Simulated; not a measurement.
Relaxed SnTe (rock salt):

```xyz
2
Lattice="0.0000 3.2046 3.2046 3.2046 0.0000 3.2046 3.2046 3.2046 0.0000" Properties=species:S:1:pos:R:3 pbc="T T T"
Te     0.0000     0.0000     0.0000
Sn     3.2046     3.2046     3.2046
```

In this cell atom 1 (Te, nearest neighbour Sn at 3.205 Å; its periodic images, 4.5 Å or more away, move with it) is moved by u·(1.000, 0.000, 0.000) + v·(0.000, 0.000, 1.000); the rest is frozen.

Calculation: PBE (plane waves to 420 eV, PAW, scalar-relativistic). k mesh 10×10×10 (Γ-centred), Fermi-Dirac smearing 0.05 eV. Fu and Fv are the components of the force on the atom. SnTe was relaxed with its symmetry unable to fall. Spin-orbit coupling is left out, though Te is heavy. The PAW data are the program's earlier set.

```tsv
Fv (eV/Å)	u = -0.480	u = -0.320	u = -0.160	u = 0.000	u = 0.160	u = 0.320	u = 0.480
v = -0.480	…	1.37	…	1.33	…	1.37	…
v = -0.320	…	0.55	0.47	0.43	0.47	0.55	…
v = -0.160	0.21	0.15	0.08	0.04	0.08	0.15	0.21
v = 0.000	0.00	0.00	0.00	0.00	0.00	0.00	0.00
v = 0.160	-0.21	-0.15	-0.08	-0.04	-0.08	-0.15	-0.21
v = 0.320	…	-0.55	-0.47	-0.43	-0.47	-0.55	…
v = 0.480	…	-1.37	…	-1.33	…	-1.37	…
```

**Question.** Some entries are withheld; supply them.

**Answer.** 
- v = -0.480, u = -0.480: 1.35
- v = -0.480, u = -0.160: 1.35
- v = -0.480, u = 0.160: 1.35
- v = -0.480, u = 0.480: 1.35
- v = -0.320, u = -0.480: 0.61
- v = -0.320, u = 0.480: 0.61
- v = 0.320, u = -0.480: -0.61
- v = 0.320, u = 0.480: -0.61
- v = 0.480, u = -0.480: -1.35
- v = 0.480, u = -0.160: -1.35
- v = 0.480, u = 0.160: -1.35
- v = 0.480, u = 0.480: -1.35

(For displaced atoms, the force is minus the slope of the energy, and its curvature is a force constant, which sets phonon frequencies.)
